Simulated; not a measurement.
**Which arrangement of a defect in 4H-SiC is lowest?**

Calculated with an electronic-structure code (density functional theory, PAW, plane waves); no spin–orbit coupling unless a column names it. Supercell Si128C127B, charge −1, a = 12.312 Å, b = 10.663 Å, c = 20.152 Å, α = 90.00°, β = 90.00°, γ = 90.00°, the single k point (¼, ¼, ¼) without its symmetry partners. All starts hold the same atoms, so total energies compare directly. Each was relaxed with PBEsol in a fixed cell; other functionals are single points on PBEsol atoms.

Starts (places in fractions of the cell):
- start 1: B started on a C site at (0.500, 0.500, 0.594) (k site)
- start 2: B started on a C site at (0.500, 0.333, 0.469) (h site)

Task: Which start is likely to end lowest, and by about how much?

Result: PBEsol: start 1, by 0.07 eV over the next; HSE06: start 1, by 0.07 eV over the next.

```tsv
start	PBEsol energy above the lowest (eV)	HSE06 energy above the lowest (eV)	moment (μB, PBEsol)	nearest atoms at the end (Å)
start 1	0.00	0.00	0 (no spin)	Si 1.91, Si 1.91, Si 1.91, Si 1.91
start 2	0.07	0.07	0 (no spin)	Si 1.90, Si 1.90, Si 1.91, Si 1.92
```

The functionals agree on the lowest. By HSE06 the Boltzmann weight of the second against the lowest is about 0.4 at 1000 K, before site counts and vibrations.

Nearest atoms count from the first placed atom, else from the first vacant site. Each end is a point of small forces, not tested as a minimum, and a lower structure may exist that no start reached.

Wall time of the runs with 256 atoms in the input: PBEsol relaxation (2 runs), 14 to 17 s each; HSE06 single point (2 runs), 2.7 to 2.8 min each. They ran on one NVIDIA H100 GPU, with 11 threads of AMD EPYC 7R13. Each time covers all that its run computed. The hosts were shared, and the program was a development build.
